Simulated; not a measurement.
TiSeS in space group P3m1 (No. 156; Ti on 1b, Se on 1c, S on 1a) at seven volumes, LDA in a plane-wave PAW code, shape and atoms relaxed at each. One row is withheld.

```json
[
 {"V (Å³/atom)": "16.951", "P (GPa)": "?"},
 {"V (Å³/atom)": "17.510", "P (GPa)": "3.39"},
 {"V (Å³/atom)": "18.069", "P (GPa)": "1.44"},
 {"V (Å³/atom)": "18.628", "P (GPa)": "0.00"},
 {"V (Å³/atom)": "19.187", "P (GPa)": "-0.96"},
 {"V (Å³/atom)": "19.745", "P (GPa)": "-1.65"},
 {"V (Å³/atom)": "20.304", "P (GPa)": "-2.02"}
]
```

Fit the shown pressures and predict the withheld one.

Third-order Birch–Murnaghan: P = (3/2)B₀(x^(7/2) − x^(5/2))[1 + (3/4)(B′ − 4)(x − 1)] with x = (V₀/V)^(2/3). Least squares on the six rows gives V₀ = 18.634 Å³/atom, B₀ = 39.44 GPa, B′ = 10.94. At V = 16.951, x = 1.0651 and P = 6.04 GPa. The run itself gave 5.85 GPa.

The workflow started from a Materials Project entry (that database holds measured and hypothetical structures alike); the Crystallography Open Database copy checked does not list it. Its standing as an ambient phase is unchecked. Symmetry was held in the LDA relaxation; its stability against distortions is not shown here. No spin polarisation was allowed. A crystal of weakly bound layers computed without a dispersion correction: the cell and the soft elastic constants depend strongly on that.

Potentials: the later of the program's two PAW sets.
